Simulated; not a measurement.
Input file for the program:

Input:
```yaml
crystal:
  lattice:
    - [3.8928362557, 0.0, 0.0]
    - [-1.9464181278, 3.3712950902, 0.0]
    - [0.0, 0.0, 4.8836701517]
  atoms:
    - { symbol: Te, position: [0.0, 0.0, 0.2704767968] }
    - { symbol: Pt, position: [0.3333333333, 0.6666666667, 0.9902672616] }
    - { symbol: Se, position: [0.6666666667, 0.3333333333, 0.7392559416] }
kpoints:
  mp_grid: { grid: [12, 12, 9] }
basis: { xc_grid: 2 }
hamiltonian:
  xc: lda
  pseudopotentials: { kind: paw }
scf:
  occupations: { method: gaussian, width: 0.05 }
relax:
  f_tol: 0.002
  max_steps: 60
  cell: { stress_tol: 0.008 }
output: { eigenvalues: true }
```

Output (shortened):

```
Pseudopotential: Te, paw, valence charge 16
Pseudopotential: Pt, paw, valence charge 18
Pseudopotential: Se, paw, valence charge 16
Functional definition: SPW92
Crystal: 3 atoms, lattice volume = 64.093 Å³
Basis set: ecut = 420 eV, 1277 PW (Γ), exchange–correlation on 54×54×72 points (8 copies of the dense FFT grid, shifted against one another)
Bands: 30, of which v1, the nominal top of the filled ones, is band 25 counted from 1 (24 counted from 0)
Symmetry: 6 space group operations
Space group: P3m1 (ITA 156), of the structure as read, at distance tolerance 4.0e-5 Å
k-points: 143 of 1296 (time reversal used)
SCF iter   1: F=—  HF=-24456.684733 eV  |F-HF|=—  |Δ(HF+E_count)|=         —  Δρ=5.95e-3  dr2=1.52e-2  ethr=1.77e-3  ⟨swp⟩=6.2  Hψ=18130  notcnv=0
preconditioner: auto → LDOS
SCF iter   2: F=—  HF=-24456.682567 eV  |F-HF|=—  |Δ(HF+E_count)|=   2.17e-3  Δρ=2.86e-3  dr2=6.92e-3  ethr=3.05e-5  ⟨swp⟩=2.0  Hψ=9031  notcnv=0  defer=121
preconditioner: auto → Kerker (q_TF=auto, 2.618 Å⁻¹)
SCF iter   3: F=—  HF=-24456.680132 eV  |F-HF|=—  |Δ(HF+E_count)|=   2.44e-3  Δρ=8.29e-4  dr2=3.15e-4  ethr=1.38e-5  ⟨swp⟩=2.0  Hψ=6744  notcnv=0  defer=121
SCF iter   4: F=—  HF=-24456.680060 eV  |F-HF|=—  |Δ(HF+E_count)|=   7.20e-5  Δρ=1.26e-4  dr2=2.41e-5  ethr=6.30e-7  ⟨swp⟩=2.1  Hψ=5562  notcnv=0  defer=121
SCF iter   5: F=—  HF=-24456.680051 eV  |F-HF|=—  |Δ(HF+E_count)|=   8.38e-6  Δρ=6.11e-5  dr2=4.13e-6  ethr=4.81e-8  ⟨swp⟩=2.0  Hψ=7169  notcnv=0  defer=121
SCF iter   6: F=—  HF=-24456.680050 eV  |F-HF|=—  |Δ(HF+E_count)|=   1.67e-6  Δρ=2.37e-5  dr2=6.78e-7  ethr=8.26e-9  ⟨swp⟩=2.0  Hψ=7170  notcnv=0  defer=121
SCF iter   7: F=—  HF=-24456.680050 eV  |F-HF|=—  |Δ(HF+E_count)|=   1.47e-7  Δρ=1.03e-5  dr2=1.22e-7  ethr=1.36e-9  ⟨swp⟩=2.0  Hψ=7158  notcnv=0  defer=121
SCF iter   8: F=-24456.680050 eV  HF=-24456.680050 eV  |F-HF|=9.82e-9  |Δ(HF+E_count)|=   1.76e-8  Δρ=3.77e-6  dr2=1.58e-8  ethr=2.00e-10  ⟨swp⟩=7.6  Hψ=16183  notcnv=0
SCF 1 converged in 8 iterations: F = -24456.680050 eV  dr2 = 1.58e-8
relax step   1: F+E_penalty+E_count = -24456.68004956 eV  Δ(F+E_penalty+E_count) = +0.000e0 eV  max|allowed force component| = 3.030e-2 eV/Å  Δτ_max = 0.0000 Å  P = -0.014 GPa  Ω = 64.093 Å³  (8 SCF iters, dr2 threshold 1.00e-7 eV, accepted)
Crystal: 3 atoms, lattice volume = 63.707 Å³
iter 1 solved again at ethr=7.57e-7 eV; its pass at ethr=3.10e-3 eV (dr2=3.79e-4 eV) is discarded
SCF iter   1: F=—  HF=-24456.679356 eV  |F-HF|=—  |Δ(HF+E_count)|=         —  Δρ=1.02e-3  dr2=3.96e-4  ethr=7.57e-7  ⟨swp⟩=2.2  Hψ=21397  notcnv=0
preconditioner: auto → Kerker (q_TF=auto, 2.620 Å⁻¹)
SCF iter   2: F=—  HF=-24456.679271 eV  |F-HF|=—  |Δ(HF+E_count)|=   8.47e-5  Δρ=5.38e-4  dr2=1.26e-4  ethr=7.57e-7  ⟨swp⟩=1.1  Hψ=4298  notcnv=0
SCF iter   3: F=—  HF=-24456.679238 eV  |F-HF|=—  |Δ(HF+E_count)|=   3.31e-5  Δρ=9.79e-5  dr2=1.20e-5  ethr=2.51e-7  ⟨swp⟩=2.0  Hψ=7287  notcnv=0
SCF iter   4: F=—  HF=-24456.679234 eV  |F-HF|=—  |Δ(HF+E_count)|=   3.98e-6  Δρ=4.91e-5  dr2=2.88e-6  ethr=2.40e-8  ⟨swp⟩=2.0  Hψ=7276  notcnv=0
SCF iter   5: F=—  HF=-24456.679233 eV  |F-HF|=—  |Δ(HF+E_count)|=   7.05e-7  Δρ=1.41e-5  dr2=4.16e-7  ethr=5.77e-9  ⟨swp⟩=2.2  Hψ=5915  notcnv=0
SCF iter   6: F=-24456.679233 eV  HF=-24456.679233 eV  |F-HF|=4.93e-8  |Δ(HF+E_count)|=   8.54e-8  Δρ=6.37e-6  dr2=4.83e-8  ethr=1.15e-10  ⟨swp⟩=3.8  Hψ=19111  notcnv=0
SCF 2 converged in 6 iterations: F = -24456.679233 eV  dr2 = 4.83e-8
relax step   2: F+E_penalty+E_count = -24456.67923290 eV  Δ(F+E_penalty+E_count) = +8.167e-4 eV  max|allowed force component| = 9.461e-2 eV/Å  Δτ_max = 0.0149 Å  P = +0.075 GPa  Ω = 63.707 Å³  energy of the carried Pulay correction = +1.070e-4 eV  (6 SCF …
Crystal: 3 atoms, lattice volume = 64.007 Å³
iter 1 solved again at ethr=4.51e-7 eV; its pass at ethr=3.10e-3 eV (dr2=2.25e-4 eV) is discarded
SCF iter   1: F=—  HF=-24456.680265 eV  |F-HF|=—  |Δ(HF+E_count)|=         —  Δρ=7.64e-4  dr2=2.21e-4  ethr=4.51e-7  ⟨swp⟩=2.1  Hψ=21180  notcnv=0
preconditioner: auto → Kerker (q_TF=auto, 2.618 Å⁻¹)
SCF iter   2: F=—  HF=-24456.680220 eV  |F-HF|=—  |Δ(HF+E_count)|=   4.53e-5  Δρ=4.04e-4  dr2=6.98e-5  ethr=4.41e-7  ⟨swp⟩=1.0  Hψ=4297  notcnv=0
SCF iter   3: F=—  HF=-24456.680201 eV  |F-HF|=—  |Δ(HF+E_count)|=   1.86e-5  Δρ=7.24e-5  dr2=6.24e-6  ethr=1.40e-7  ⟨swp⟩=2.0  Hψ=7287  notcnv=0
SCF iter   4: F=—  HF=-24456.680198 eV  |F-HF|=—  |Δ(HF+E_count)|=   2.65e-6  Δρ=3.62e-5  dr2=1.50e-6  ethr=1.25e-8  ⟨swp⟩=2.0  Hψ=7280  notcnv=0
SCF iter   5: F=—  HF=-24456.680199 eV  |F-HF|=—  |Δ(HF+E_count)|=   9.82e-7  Δρ=1.05e-5  dr2=2.40e-7  ethr=3.00e-9  ⟨swp⟩=2.4  Hψ=6416  notcnv=0
SCF iter   6: F=—  HF=-24456.680199 eV  |F-HF|=—  |Δ(HF+E_count)|=   5.00e-8  Δρ=4.62e-6  dr2=2.71e-8  ethr=4.80e-10  ⟨swp⟩=2.0  Hψ=7284  notcnv=0
SCF iter   7: F=—  HF=-24456.680199 eV  |F-HF|=—  |Δ(HF+E_count)|=   1.00e-8  Δρ=1.73e-6  dr2=2.17e-9  ethr=5.42e-11  ⟨swp⟩=2.0  Hψ=7290  notcnv=0
SCF iter   8: F=—  HF=-24456.680199 eV  |F-HF|=—  |Δ(HF+E_count)|=  2.91e-10  Δρ=5.91e-7  dr2=3.07e-10  ethr=4.35e-12  ⟨swp⟩=2.0  Hψ=7290  notcnv=0
SCF iter  11: F=-24456.680199 eV  HF=-24456.680199 eV  |F-HF|=7.28e-12  |Δ(HF+E_count)|=    0.00e0  Δρ=1.78e-8  dr2=2.31e-13  ethr=1.00e-12  ⟨swp⟩=5.0  Hψ=16070  notcnv=0
SCF 3 converged in 11 iterations: F = -24456.680199 eV  dr2 = 2.31e-13
relax step   3: F+E_penalty+E_count = -24456.68019922 eV  Δ(F+E_penalty+E_count) = -1.497e-4 eV  max|allowed force component| = 1.413e-3 eV/Å  Δτ_max = 0.0036 Å  P = -0.005 GPa  Ω = 64.007 Å³  energy of the carried Pulay correction = +2.359e-5 eV  (11 SCF iters, accepted)
Crystal: 3 atoms, lattice volume = 64.006 Å³
iter 1 solved again at ethr=1.47e-10 eV; its pass at ethr=3.10e-3 eV (dr2=7.37e-8 eV) is discarded
SCF iter   1: F=—  HF=-24456.680200 eV  |F-HF|=—  |Δ(HF+E_count)|=         —  Δρ=1.10e-5  dr2=4.72e-8  ethr=1.47e-10  ⟨swp⟩=3.0  Hψ=22165  notcnv=0
preconditioner: auto → Kerker (q_TF=auto, 2.618 Å⁻¹)
SCF iter   2: F=—  HF=-24456.680200 eV  |F-HF|=—  |Δ(HF+E_count)|=   7.15e-9  Δρ=5.43e-6  dr2=1.16e-8  ethr=9.44e-11  ⟨swp⟩=1.3  Hψ=4418  notcnv=0
SCF iter   3: F=—  HF=-24456.680200 eV  |F-HF|=—  |Δ(HF+E_count)|=   1.61e-9  Δρ=2.11e-6  dr2=3.94e-9  ethr=2.31e-11  ⟨swp⟩=1.0  Hψ=4290  notcnv=0
SCF iter   4: F=—  HF=-24456.680200 eV  |F-HF|=—  |Δ(HF+E_count)|=   1.00e-9  Δρ=5.67e-7  dr2=4.72e-10  ethr=7.88e-12  ⟨swp⟩=2.0  Hψ=5522  notcnv=0
SCF iter   5: F=-24456.680200 eV  HF=-24456.680200 eV  |F-HF|=1.09e-10  |Δ(HF+E_count)|=  8.37e-11  Δρ=2.28e-7  dr2=7.49e-11  ethr=1.00e-12  ⟨swp⟩=4.9  Hψ=15009  notcnv=0
SCF 4 converged in 5 iterations: F = -24456.680200 eV  dr2 = 7.49e-11
relax step   4: F+E_penalty+E_count = -24456.68019994 eV  Δ(F+E_penalty+E_count) = -7.235e-7 eV  max|allowed force component| = 5.290e-4 eV/Å  Δτ_max = 0.0000 Å  P = +0.002 GPa  Ω = 64.006 Å³  energy of the carried Pulay correction = +2.390e-5 eV  (5 SCF …
Crystal: 3 atoms, lattice volume = 64.006 Å³
iter 1 solved again at ethr=2.06e-7 eV; its pass at ethr=3.10e-3 eV (dr2=1.03e-4 eV) is discarded
SCF iter   1: F=—  HF=-24456.680178 eV  |F-HF|=—  |Δ(HF+E_count)|=         —  Δρ=2.55e-6  dr2=1.19e-9  ethr=2.06e-7  ⟨swp⟩=3.8  Hψ=28573  notcnv=0
preconditioner: auto → Kerker (q_TF=auto, 2.618 Å⁻¹)
SCF iter   2: F=—  HF=-24456.680174 eV  |F-HF|=—  |Δ(HF+E_count)|=   4.16e-6  Δρ=1.33e-6  dr2=9.16e-10  ethr=2.38e-12  ⟨swp⟩=4.0  Hψ=12328  notcnv=0
SCF iter   3: F=—  HF=-24456.680174 eV  |F-HF|=—  |Δ(HF+E_count)|=  1.38e-10  Δρ=5.92e-7  dr2=6.54e-11  ethr=1.83e-12  ⟨swp⟩=2.1  Hψ=5278  notcnv=0
SCF iter   4: F=—  HF=-24456.680174 eV  |F-HF|=—  |Δ(HF+E_count)|=  7.28e-12  Δρ=2.10e-7  dr2=1.72e-11  ethr=1.31e-13 (applied; sched 1.00e-12)  ⟨swp⟩=2.8  Hψ=7963  notcnv=0
SCF iter   5: F=—  HF=-24456.680174 eV  |F-HF|=—  |Δ(HF+E_count)|=  7.28e-12  Δρ=4.01e-8  dr2=2.57e-12  ethr=3.44e-14 (applied; sched 1.00e-12)  ⟨swp⟩=2.4  Hψ=6402  notcnv=0
SCF iter   6: F=-24456.680174 eV  HF=-24456.680174 eV  |F-HF|=0.00e0  |Δ(HF+E_count)|=    0.00e0  Δρ=1.86e-8  dr2=4.99e-13  ethr=1.00e-12  ⟨swp⟩=5.9  Hψ=17391  notcnv=0
SCF 5 converged in 6 iterations: F = -24456.680174 eV  dr2 = 4.99e-13
relax step   5: F+E_penalty+E_count = -24456.68017384 eV  Δ(F+E_penalty+E_count) = +2.610e-5 eV  max|allowed force component| = 5.304e-4 eV/Å  Δτ_max = 0.0000 Å  P = +0.002 GPa  Ω = 64.006 Å³  stress off target by 3.53e-3 GPa  SCF on the basis re-selected at …
basis re-selected at this cell: Δ(F+E_penalty+E_count) = +2.610e-5 eV, ΔP = +0.000 GPa vs the last step
the relaxation is at rest under the 6 symmetry operations that the run kept from its start: a minimum is not shown …
SCF converged after 6 iterations
Stability not checked: this state was not tested for a lower state beside it, because too few of the mixer's solves of this state at the end of the SCF gave a …
Free energy (F): -24456.680174 eV
Harris-Foulkes:  -24456.680174 eV  (|F-HF|=0.00e0)
Internal energy: -24456.679052 eV  (E = F + TS)
E sigma→0 (E₀):  -24456.679613 eV
Entropy (-TS):   -0.001122 eV (-0.374 meV/atom)
Fermi energy:    14.089073 eV
--- Per-component energies (eV) ---
  E_band       = -801.256870
  E_kinetic    = 942.196051
  E_local      = -5361.863826  (includes V_loc(G=0)·N_el)
  E_nonlocal   = -686.186635
  E_hartree    = 2639.831588
  E_xc         = -489.732968
  E_vxc        = -508.589224  (∫ρ·V_xc dr)
  E_paw        = -15515.972888  (= ΣΔE_a)
  E_vpaw       = -466.475726  (= ΣTr[D̂ρ^β])
  E_aug_tail   = -0.000652  (compensation charges beyond the density's cutoff)
  E_ewald      = -5988.309614
  E_core_change = 3.359893  (= ΣΔE_core)
  E_smearing   = -0.001122  (= −TS)
  E_closure    = 0.000000  (closes the sum)
  Σ components = -24456.680174   (vs F -24456.680174, Δ=0.00e0)
  [band-id]    e_kinetic+e_local+e_nonlocal+2·e_hartree+e_vxc+e_vpaw+e_augmentation_tail = -801.256835   (vs E_band -801.256870, Δ=3.44e-5)
--- Forces (eV/Å), atoms counted from 1 ---
  atom   1  Te     0.00000000     0.00000000    -0.00020613
  atom   2  Pt     0.00000000     0.00000000     0.00053028
  atom   3  Se     0.00000000     0.00000000    -0.00032445
  max |Σ_I F_I| component: 3.00e-7 eV/Å
--- Stress (GPa, compression-positive) ---
        0.001048       0.000000       0.000000
        0.000000       0.001048       0.000000
        0.000000       0.000000       0.003530
  P = ⅓ Tr σ = 0.0019 GPa (0.019 kbar)
--- Band table (eV; the first three rows and the last of 143) ---
  k-point 0: bands = ["-85.2456", "-39.4078", "-39.4078", "-39.3184", "-34.5254", "-34.5254", "-34.5240", "-34.5219", "-34.5219", "-23.4476", "-23.4476", "-23.4336", "-23.4336", "-23.4288", "-1.1476", "2.5765", "7.0203", "8.0004", "8.0004", "10.2767", …
  k-point 1: bands = ["-85.2456", "-39.4078", "-39.4078", "-39.3184", "-34.5254", "-34.5254", "-34.5240", "-34.5219", "-34.5219", "-23.4476", "-23.4476", "-23.4336", "-23.4336", "-23.4288", "-1.0894", "2.3788", "7.2717", "8.0140", "8.0140", "10.2689", …
  k-point 2: bands = ["-85.2456", "-39.4078", "-39.4078", "-39.3184", "-34.5253", "-34.5253", "-34.5239", "-34.5219", "-34.5219", "-23.4476", "-23.4476", "-23.4336", "-23.4336", "-23.4287", "-0.9210", "1.9077", "7.8969", "8.0490", "8.0490", "10.2507", …
  k-point 142: bands = ["-85.2455", "-39.4118", "-39.4117", "-39.3181", "-34.5258", "-34.5253", "-34.5239", "-34.5218", "-34.5217", "-23.4456", "-23.4452", "-23.4339", "-23.4333", "-23.4253", "0.4502", "2.1554", "7.5795", "7.7533", "8.0241", "9.6289", …
--- Relaxed structure (4 steps of the walk, 3 accepted, 1 SCFs on fresh bases) ---
  F+E_penalty+E_count = -24456.68017384 eV   max|allowed force component| = 5.304e-4 eV/Å   (the final SCF, on the basis selected at the relaxed cell)
  cell:  # Å, volume = 64.0064 Å³
    - [3.8900525395264482, -2.884684438547486e-11, 0.0]
    - [-1.945026269738242, 3.368884321300497, 0.0]
    - [0.0, 0.0, 4.8840657977165245]
  atoms:
    - { symbol: Te, position: [0.0, 0.0, 0.2712067325927019] }
    - { symbol: Pt, position: [0.33333333333333326, 0.6666666666666665, 0.9902808052302795] }
    - { symbol: Se, position: [0.6666666666666666, 0.3333333333333333, 0.7385124621770187] }
```

Cost: roughly 2.6 core-minutes on shared cores.

The first step of the workflow began from a Materials Project structure, measured or hypothetical; the Crystallography Open Database copy checked does not list it. With Te and Se taken as one species the cell has the higher symmetry P-3m1, so it may be an ordered model of a mixed-site phase. Its standing as an ambient phase is unchecked. The cell was relaxed with LDA under the symmetry of its start; whether a distortion lowers the energy is not shown. No spin polarisation was allowed. A crystal of weakly bound layers computed without a dispersion correction: the cell and the soft elastic constants depend strongly on that. Scalar-relativistic: spin–orbit coupling is off unless named, which matters more the heavier the elements.

Potentials: the later of the program's two PAW sets.

The program is a plane-wave DFT code.
